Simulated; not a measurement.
A plane-wave DFT run (scalar-relativistic PAW potentials unless the input names others): input and command.

```yaml
crystal:
  lattice:
    - [3.6582096445, 2.112068323, 5.0225623406]
    - [-3.6582096445, 2.112068323, 5.0225623406]
    - [0.0, -4.224136646, 5.0225623406]
  atoms:
    - { symbol: Cs, position: [0.5, 0.5, 0.5] }
    - { symbol: Cs, position: [0.0, 0.0, 0.0] }
    - { symbol: B, position: [0.8717426978, 0.6282573022, 0.75] }
    - { symbol: B, position: [0.75, 0.8717426978, 0.6282573022] }
    - { symbol: B, position: [0.6282573022, 0.75, 0.8717426978] }
    - { symbol: B, position: [0.1282573022, 0.3717426978, 0.25] }
    - { symbol: B, position: [0.25, 0.1282573022, 0.3717426978] }
    - { symbol: B, position: [0.3717426978, 0.25, 0.1282573022] }
basis:
  ecutwfc: 420
kpoints:
  mp_grid: { grid: [6, 6, 6] }
hamiltonian:
  xc: pbe
scf:
  occupations: { method: fermi_dirac, width: 0.3 }
  n_extra_bands: 0
  max_iter: 50
output:
  forces: true
  eigenvalues: true
  stress: true
```

```bash
dft run input.yaml --threads 1 --pin off --max-ram 2560MiB --backend cpu --events-out ev --progress --plain --runs-dir out
```

**Question.** What is wrong with this input?

**Answer.** The program refuses it, because of too few bands (scf.n_extra_bands: not typed → 0). Also changed, but not at fault: scf.occupations: {"method": "gaussian", "width": 0.02} → {"method": "fermi_dirac", "width": 0.3}. With the sound run's settings it is accepted.

Abridged log:
```
Error: inconsistent input (scf.n_extra_bands, scf.occupations.method): n_bands = 18 leaves no empty band above the 18 bands per channel that the deck's 36 electrons occupy, and the occupations search for the Fermi level (a smearing at a finite width, or tetrahedra): a level found among occupied bands alone can fill a metal as an insulator; raise scf.n_extra_bands until at least 19 bands are solved (omitted, it auto-derives to 30) (see scf.n_extra_bands in the input reference)
```